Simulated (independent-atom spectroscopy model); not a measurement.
## Cs₂ScAgCl₆: electron backscattering and penetration

Material: Cs₂ScAgCl₆, density 3.52 g/cm³ (from a DFT-relaxed cell). Monte Carlo simulation with 6000 electron tracks, free-atom Dirac elastic cross sections and the Joy-Luo stopping power; no straggling, secondaries or channelling.

Input settings:

```yaml
task: "sem"
elements: ["Cs", "Sc", "Ag", "Cl"]
counts: [2, 1, 1, 6]
density: 3.52   # g/cm^3
beam_energy: [2, 15, 30]   # keV
tilt: 30   # deg
```

Beam tilt 30° from the normal.

```csv
beam (keV),backscatter coefficient,mean exit energy / beam energy,depth holding 99 % of tracks (nm),median deposition depth (nm),radius holding 90 % of exits (nm)
2,0.36,0.70,74,21,38
15,0.37,0.72,1600,460,940
30,0.39,0.73,5100,1500,3000
```

Run: 1.6 s of CPU time on 1 thread of Intel(R) Xeon(R) Processor @ 2.60GHz (shared host), peak memory 0.87 GiB.
